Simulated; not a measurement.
GaAs (space group I-4m2)

```
CELL_PARAMETERS angstrom
     -2.54244     2.54280     1.41454
      2.54244    -2.54280     1.41454
      2.54244     2.54280    -1.41454
ATOMIC_POSITIONS crystal
  Ga 0.65207 0.15207 0.50000
  As 0.90241 0.90241 0.00000
```

E(V) scan at fixed shape, V₀ the volume above. The atoms relax within the cell's symmetry.

The numbers are results of PBEsol (plane waves to 420 eV, PAW, scalar-relativistic), not measurements. k mesh 19×19×19 (Γ-centred), Fermi-Dirac smearing 0.05 eV. The energy includes the smearing's −TS. Stress and pressure are positive under compression. GaAs was relaxed with its symmetry unable to fall. The relaxation of GaAs began in Imm2 and ended in this group. This structure of GaAs comes from the Materials Project and wasn't matched to a measured cell, so whether it has been observed is unchecked; the measured ambient cells at hand have space group No. 216. The zero of ΔE is the relaxed starting cell.

### Question
Give the computed ΔE (meV/atom) and P (GPa) at V/V₀ = 0.893, 0.947, 1.027, 1.053, 1.080, 1.107, 1.133, 1.160.

### Answer
```json
[
 {"V/V₀": "0.893", "ΔE (meV/atom)": "62", "P (GPa)": "11.5"},
 {"V/V₀": "0.947", "ΔE (meV/atom)": "14", "P (GPa)": "4.8"},
 {"V/V₀": "1.027", "ΔE (meV/atom)": "3", "P (GPa)": "-2.0"},
 {"V/V₀": "1.053", "ΔE (meV/atom)": "12", "P (GPa)": "-3.6"},
 {"V/V₀": "1.080", "ΔE (meV/atom)": "25", "P (GPa)": "-5.1"},
 {"V/V₀": "1.107", "ΔE (meV/atom)": "43", "P (GPa)": "-6.3"},
 {"V/V₀": "1.133", "ΔE (meV/atom)": "63", "P (GPa)": "-7.4"},
 {"V/V₀": "1.160", "ΔE (meV/atom)": "87", "P (GPa)": "-8.3"}
]
```

(A scan under strain: stresses follow from slopes of the energy per volume, elastic moduli from its curvatures.)
